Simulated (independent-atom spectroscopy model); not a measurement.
## Angle-resolved photoemission from 1.8 nm Ir on SrTiO₃

Simulated: angle-resolved photoelectron peak ratio of a uniform film on a substrate, with effective attenuation lengths from TPP-2M inelastic mean free paths (nominal band gaps) corrected for elastic scattering by the single-scattering albedo, Dirac-Hartree-Slater cross sections, magic-angle geometry in the dipole approximation. Angles are from the surface normal. Film Ir (19.89 g/cm³) on SrTiO₃ (5.12 g/cm³), photon energy 1486.7 eV, peaks Ir 4d5/2 (film) and O 1s (substrate).

Attenuation lengths: 1.09 nm for the film peak in the film, 0.919 nm for the substrate peak in the film and 1.58 nm in the substrate.

The ratio is R = R∞·[1 − exp(−d/(L_f cos θ))]/exp(−d/(L_s cos θ)), with L_f and L_s the first two lengths and R∞ = 3.163 the ratio of the bulk signals, which holds the third.

```csv
emission angle (°),film/substrate ratio
0,18.1
10,18.8
20,21.1
30,25.9
40,36.1
45,45.6
50,61.5
55,90.8
```
